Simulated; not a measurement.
BeTe:
```yaml
crystal:
  lattice:
    - [3.80127, 0.00000, 0.00000]
    - [-1.90064, 3.29200, 0.00000]
    - [0.00000, 0.00000, 5.97750]
  atoms:
    - { symbol: Be, position: [0.00000, 0.00000, 0.00000] }
    - { symbol: Be, position: [0.00000, 0.00000, 0.50000] }
    - { symbol: Te, position: [0.33333, 0.66667, 0.25000] }
    - { symbol: Te, position: [0.66667, 0.33333, 0.75000] }
```

Relaxed with PBEsol. Special points in fractions of this cell's reciprocal vectors: Γ (0.000, 0.000, 0.000); M (0.500, 0.000, 0.000); K (0.333, 0.333, 0.000); A (0.000, 0.000, 0.500); L (0.500, 0.000, 0.500); H (0.333, 0.333, 0.500).

**Question.** List the band energies nearest the Fermi level at these points for plane-wave PAW PBEsol with spin–orbit coupling.

**Answer.** In eV from the Fermi level; about four levels below and three above (degenerate sets whole), none deeper than 8.9 eV; points with the same levels are listed once.

```csv
k,below,above
Γ,-0.59 -0.59 -0.25 -0.25,0.41 0.41 2.24 2.24
M,-3.03 -3.03 -0.36 -0.36,1.49 1.49 2.21 2.21
K,-3.48 -3.48 -0.77 -0.77,5.92 5.92 6.09 6.09
A,-0.32 -0.32 -0.32 -0.32,2.62 2.62 2.62 2.62
L,-1.99 -1.99 -1.99 -1.99,1.29 1.29 1.29 1.29
H,-0.54 -0.54 -0.31 -0.31,2.12 2.12 2.16 2.16
```

Space group P6_3/mmc (NiAs type). This is a known high-pressure phase of the composition, computed here at zero pressure and temperature. The PBEsol relaxation kept the symmetry of its start. At this level the phase is dynamically unstable (imaginary phonons).

Potentials: the earlier of the program's two PAW sets. The files were generated under PBE; for other functionals the program regenerates the frozen cores, and for LDA and PBEsol the local potential too.
